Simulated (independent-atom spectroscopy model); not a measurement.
X-ray reflectivity of HfO₂ / TiN / NiO / In / Si

Model calculation of the specular X-ray reflectivity by Parratt recursion with Névot-Croce roughness and Henke factors; no beam divergence or background; θ is the grazing angle of incidence, not 2θ. Photon energy 8047.8 eV; layers from the top.

```
layer  density (g/cm³)  thickness (nm)  roughness of its top (nm)
 HfO₂             8.74            2.78                       0.36
  TiN             4.71              54                       0.46
  NiO             6.24            18.5                       0.41
   In             7.25              21                       0.73
   Si             2.33       substrate                       0.35
```

(θ (°), log₁₀ R): (0.060, -0.01), (0.070, -0.01), (0.080, -0.01), (0.090, -0.02), (0.100, -0.02), (0.110, -0.02), (0.120, -0.02), (0.130, -0.02), (0.140, -0.03), (0.150, -0.03), (0.160, -0.03), (0.170, -0.03), (0.180, -0.04), (0.190, -0.04), (0.200, -0.04), (0.210, -0.05), (0.220, -0.05), (0.230, -0.06), (0.240, -0.06), (0.250, -0.07), (0.260, -0.08), (0.270, -0.09), (0.280, -0.11), (0.290, -0.13), (0.300, -0.19), (0.310, -0.30), (0.320, -0.39), (0.330, -0.67), (0.340, -0.50), (0.350, -0.66), (0.360, -0.91), (0.370, -0.76), (0.380, -0.93), (0.390, -0.84), (0.400, -1.08), (0.410, -1.13), (0.420, -1.15), (0.430, -1.06), (0.440, -0.99), (0.450, -1.30), (0.460, -1.54), (0.470, -1.17), (0.480, -1.19), (0.490, -1.46), (0.500, -1.39), (0.510, -1.33), (0.520, -1.57), (0.530, -1.64), (0.540, -1.43), (0.550, -1.46), (0.560, -1.65), (0.570, -1.59), (0.580, -1.54), (0.590, -1.77), (0.600, -1.96), (0.610, -1.61), (0.620, -1.49), (0.630, -1.70), (0.640, -2.09), (0.650, -1.91)

The reflectivity stays below one half from 0.31° on. Away from its ends the grid shows 10 minima deeper than 0.02 in log₁₀ R, and log₁₀ R is -1.9 at 0.65°.
